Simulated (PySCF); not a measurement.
A molecule has these computed properties:

mean static polarisability (ωB97X/def2-TZVP, PySCF; gas phase, geometry PBE0-D3(BJ)/def2-SVP): 59.1 bohr³
mean static polarisability (PBE/def2-TZVP, PySCF; gas phase, geometry PBE0-D3(BJ)/def2-SVP): 61.6 bohr³
orbital gap (ωB97X/def2-TZVP, PySCF; gas phase, geometry PBE0-D3(BJ)/def2-SVP): 13.18 eV
highest occupied level (ωB97X/def2-TZVP, PySCF; gas phase, geometry PBE0-D3(BJ)/def2-SVP): -9.97 eV
orbital gap (PBE/def2-TZVP, PySCF; gas phase, geometry PBE0-D3(BJ)/def2-SVP): 6.81 eV
dipole moment (ωB97X/def2-TZVP, PySCF; gas phase, geometry PBE0-D3(BJ)/def2-SVP): 0.14 D
highest occupied level (PBE/def2-TZVP, PySCF; gas phase, geometry PBE0-D3(BJ)/def2-SVP): -6.33 eV
dipole moment (PBE/def2-TZVP, PySCF; gas phase, geometry PBE0-D3(BJ)/def2-SVP): 0.11 D

Q: Which substance is it?
A. C2H10AlN (SMILES N.[CH3][AlH][CH3])
B. C2H6IIn (SMILES [CH3][In]([CH3])[I])
C. C2H6MgS (SMILES [CH3][Mg][S]C)
D. C5H10 (SMILES CC1(C)CC1)

A: D, C5H10 (SMILES CC1(C)CC1). The others differ: C2H10AlN (SMILES N.[CH3][AlH][CH3]) has dipole moment 5.01 D (PBE/def2-TZVP, PySCF; gas phase, geometry B3LYP-D3(BJ)/def2-SVP) and orbital gap 4.67 eV (PBE/def2-TZVP, PySCF; gas phase, geometry B3LYP-D3(BJ)/def2-SVP); C2H6IIn (SMILES [CH3][In]([CH3])[I]) has dipole moment 3.54 D (PBE/def2-TZVP, PySCF; gas phase, geometry PBE-D3(BJ)/def2-SVP) and dipole moment 3.72 D (ωB97X/def2-TZVP, PySCF; gas phase, geometry PBE-D3(BJ)/def2-SVP); C2H6MgS (SMILES [CH3][Mg][S]C) has orbital gap 3.60 eV (PBE/def2-TZVP, PySCF; gas phase, geometry B3LYP-D3(BJ)/def2-SVP) and highest occupied level -5.16 eV (PBE/def2-TZVP, PySCF; gas phase, geometry B3LYP-D3(BJ)/def2-SVP).
